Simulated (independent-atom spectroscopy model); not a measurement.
# Ta₂Cd₂O₇: calculated X-ray and electron spectroscopy data

Density 8.229 g/cm³ (from a DFT-relaxed cell); formula mass 699 g/mol; mass fractions Ta 51.8 %, Cd 32.2 %, O 16.0 %.

**Core-loss edges.** Calculated core-loss signals from Born partial cross sections, each subshell integrated from its own tabulated edge; fine structure, white lines and giant resonances are missing. Listed are K, p, d and f edges from 35 to 3200 eV; where a pair is split by more than 0.35 of the window only the lower edge is given, and overlap of windows is ignored.

Conditions: 300 keV beam, collection semi-angle 20 mrad, window 100 eV.

| edge (eV) | assignment | relative intensity | cross section (b) |
| --- | --- | --- | --- |
| 64 | Cd N2,3 | 100.0 | 44100 |
| 226 | Ta N4,5 | 12.4 | 5450 |
| 401 | Ta N3 | 2.9 | 1280 |
| 405 | Cd M4,5 | 27.6 | 12200 |
| 532 | O K | 12.8 | 1610 |
| 618 | Cd M2,3 | 3.6 | 1580 |
| 1735 | Ta M5 | 0.86 | 381 |
| 2194 | Ta M3 | 0.18 | 78.7 |

**Electron-excited X-ray lines.** Line intensities are computed for a thin foil, without absorption or detector efficiency. Only a fixed set of main lines is modelled (Kα, Kβ; from Sc Lℓ, Lη, Lα, Lβ1-4,6,15, Lγ1-3; from Gd Mα and Mβ, which are rough), and Siegbahn partners within 80 eV are merged at their weighted mean. Lines under 0.5 % are left out.

Conditions: 200 keV beam, spectrum up to 10 keV.

| energy (keV) | assignment | relative intensity |
| --- | --- | --- |
| 0.525 | O Kα1,2 | 100.0 |
| 1.709 | Ta Mα1,2 | 97.4 |
| 1.766 | Ta Mβ | 30.5 |
| 2.767 | Cd Lℓ | 2.1 |
| 2.957 | Cd Lη | 0.65 |
| 3.133 | Cd Lα1,2 | 57.0 |
| 3.317 | Cd Lβ1 | 22.0 |
| 3.389 | Cd Lβ3,4 | 5.6 |
| 3.528 | Cd Lβ2,15 | 5.7 |
| 3.718 | Cd Lγ1 | 2.3 |
| 3.951 | Cd Lγ2,3 | 1.0 |
| 7.173 | Ta Lℓ | 2.5 |
| 8.140 | Ta Lα1,2 | 53.7 |
| 8.428 | Ta Lη | 0.61 |
| 9.213 | Ta Lβ4 | 4.2 |
| 9.316 | Ta Lβ6 | 0.59 |
| 9.343 | Ta Lβ1 | 22.6 |
| 9.488 | Ta Lβ3 | 5.4 |
| 9.651 | Ta Lβ2,15 | 9.4 |

**X-ray optical constants.** With n = 1 − δ + iβ, δ and β are computed by summing Henke factors over the formula unit; they are rough near edges. The attenuation length counts photoabsorption alone, and no critical angle is given where β exceeds 0.3 δ.

| hν (eV) | δ | β | attenuation length (μm) | critical angle (°) |
| --- | --- | --- | --- | --- |
| 87.8 | 6.101e-02 | 4.088e-02 | 0.0275 | – |
| 392.4 | 3.645e-03 | 1.981e-03 | 0.127 | – |
| 676.8 | 1.942e-03 | 1.270e-03 | 0.115 | – |
| 698 | 1.875e-03 | 1.177e-03 | 0.120 | – |
| 929.7 | 1.251e-03 | 5.201e-04 | 0.204 | – |
| 3830 | 8.981e-05 | 2.067e-05 | 1.25 | 0.768 |
| 4510.8 | 6.826e-05 | 1.246e-05 | 1.76 | 0.669 |
| 8047.8 | 2.172e-05 | 1.559e-06 | 7.87 | 0.378 |
| 22162.9 | 2.933e-06 | 1.044e-07 | 42.6 | 0.139 |

The total electron density is 2.11 per Å³.

**Photoelectron survey.** Peak areas are calculated for a homogeneous solid (computed cross sections, dipole angular factors, TPP-2M paths, tabulated binding energies of the elements, no chemical shifts). The TPP-2M gap parameter is set to 0, which shortens the paths if the solid is an insulator. Listed are full shells bound by more than 14 eV, with kinetic energy above 150 eV and area above 1 % of the strongest (a doublet is listed only if both partners pass the cuts on binding and kinetic energy, and then whole if its stronger partner passes 1 %); Auger lines and the 2s levels of N, O and F are left out, and shallow levels are bands in real solids.

Conditions: photon energy 1486.7 eV, 54.7° between source and analyser.

Peaks as binding energy (eV) (assignment, relative intensity): 21.6 (Ta 4f7/2, 50.8), 23.5 (Ta 4f5/2, 40.0), 32.7 (Ta 5p3/2, 8.0), 42.2 (Ta 5p1/2, 3.7), 63.9 (Cd 4p, 23.5), 69.7 (Ta 5s, 3.8), 109.8 (Cd 4s, 7.1), 226.4 (Ta 4d5/2, 88.0), 237.9 (Ta 4d3/2, 60.5), 400.9 (Ta 4p3/2, 43.2), 405.2 (Cd 3d5/2, 100.0), 411.9 (Cd 3d3/2, 68.8), 463.4 (Ta 4p1/2, 17.0), 532.0 (O 1s, 78.9), 563.4 (Ta 4s, 13.7), 618.4 (Cd 3p3/2, 62.2), 652.6 (Cd 3p1/2, 29.9), 772.0 (Cd 3s, 19.7).
